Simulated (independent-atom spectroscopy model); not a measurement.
Calculated from tabulated bound coherent scattering lengths (real part) and cross sections, with absorption scaled as 1/v; nuclear scattering only. The tabulated length and coherent cross section of Ho come from different measurements.

Q: Work out the neutron scattering length density of Ho₃Ru (density 9.511 g/cm³).

A: With a formula mass of 595.9 g/mol there are N = 0.009612 formula units per Å³; 1 fm = 10⁻⁵ Å.

| element | atoms | b (fm) | atoms × b |
| --- | --- | --- | --- |
| Ho | 3 | 8.440 | 25.32 |
| Ru | 1 | 7.020 | 7.02 |

The sum is 32.34 fm, so ρ = NΣb = 3.11 × 10⁻⁶ Å⁻², and total reflection ends at q = 4√(πρ) = 0.0125 Å⁻¹.
